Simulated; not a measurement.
IrF$_{6}$:
```xyz
28
Lattice="9.3040 0.0000 0.0000 0.0000 8.4966 0.0000 0.0000 0.0000 4.9215" Properties=species:S:1:pos:R:3 pbc="T T T"
Ir     8.1205     2.1242     2.8968
Ir     1.1835     6.3725     2.0247
Ir     5.8355     6.3725     0.4360
Ir     3.4685     2.1242     4.4855
F      4.7846     5.0682     1.2111
F      4.5194     3.4284     3.7104
F      9.1714     3.4284     3.6719
F      0.1326     5.0682     1.2496
F      0.1326     7.6768     1.2496
F      9.1714     0.8199     3.6719
F      4.5194     0.8199     3.7104
F      4.7846     7.6768     1.2111
F      6.8884     7.6759     4.5871
F      2.4156     0.8207     0.3345
F      7.0676     0.8207     2.1263
F      2.2364     7.6759     2.7952
F      2.2364     5.0690     2.7952
F      7.0676     3.4276     2.1263
F      2.4156     3.4276     0.3345
F      6.8884     5.0690     4.5871
F      4.5626     2.1242     1.0495
F      4.7414     6.3725     3.8720
F      0.0894     6.3725     3.5103
F      9.2146     2.1242     1.4112
F      2.3784     2.1242     2.9945
F      6.9256     6.3725     1.9270
F      2.2736     6.3725     0.5337
F      7.0304     2.1242     4.3878
```
The run started spin-polarised and ended ferromagnetic.

Relaxed with r²SCAN+D4. Special points in fractions of this cell's reciprocal vectors: Γ (0.000, 0.000, 0.000); X (0.500, 0.000, 0.000); S (0.500, 0.500, 0.000); Y (0.000, 0.500, 0.000); Z (0.000, 0.000, 0.500); U (0.500, 0.000, 0.500); R (0.500, 0.500, 0.500); T (0.000, 0.500, 0.500).

Problem. List the band energies nearest the valence-band maximum at these points for r²SCAN+D4 in a plane-wave PAW code.

Solution. In eV from the valence-band maximum; about four levels below and three above (degenerate sets whole), none deeper than 8.9 eV; points with the same levels are listed once.

```
k                                  below                above
---  -----------------------------------  -------------------
Γ ↑              -0.09 -0.09 -0.07 -0.03       4.77 4.83 4.83
X ↑              -0.12 -0.12 -0.06 -0.06  4.83 4.83 4.86 4.86
S ↑              -0.04 -0.04 -0.04 -0.04  4.83 4.83 4.83 4.83
Y ↑              -0.02 -0.02 -0.02 -0.02  4.78 4.78 4.85 4.85
Z ↑              -0.06 -0.06 -0.02 -0.02  4.72 4.72 4.77 4.77
U ↑                -0.04 -0.04 0.00 0.00  4.77 4.77 4.78 4.78
R ↑              -0.01 -0.01 -0.01 -0.01  4.76 4.76 4.76 4.76
T ↑              -0.09 -0.09 -0.02 -0.02  4.69 4.69 4.82 4.82
Γ ↓              -1.47 -1.46 -1.46 -1.35  1.31 1.34 1.48 1.48
X ↓  -1.50 -1.50 -1.49 -1.49 -1.38 -1.38  1.38 1.38 1.48 1.48
S ↓              -1.47 -1.47 -1.47 -1.47  1.44 1.44 1.44 1.44
Y ↓              -1.49 -1.49 -1.47 -1.47  1.40 1.40 1.43 1.43
Z ↓              -1.44 -1.44 -1.41 -1.41  1.43 1.43 1.48 1.48
U ↓              -1.43 -1.43 -1.42 -1.42  1.44 1.44 1.46 1.46
R ↓              -1.43 -1.43 -1.43 -1.43  1.41 1.41 1.41 1.41
T ↓              -1.47 -1.47 -1.40 -1.40  1.35 1.35 1.49 1.49
```

Space group Pnma. The workflow started from a Materials Project entry (that database holds measured and hypothetical structures alike); the Crystallography Open Database files this formula in space group No. 62, but the cells were not matched. Whether it is the stable phase at ambient conditions was not checked. Symmetry was held in the r²SCAN+D4 relaxation; its stability against distortions is not shown here. The final state is ferromagnetic, chosen from 4 collinear starts compared on coarse meshes (near-ties went to the first). The three antiferromagnetic starts ended marginally lower in energy, so it is not the lowest state found. The program gave a warning on the electronic state, which may not be the lowest. No Hubbard U is applied. Scalar-relativistic: spin–orbit coupling is off unless named, which matters more the heavier the elements.

Potentials: the later of the program's two PAW sets.
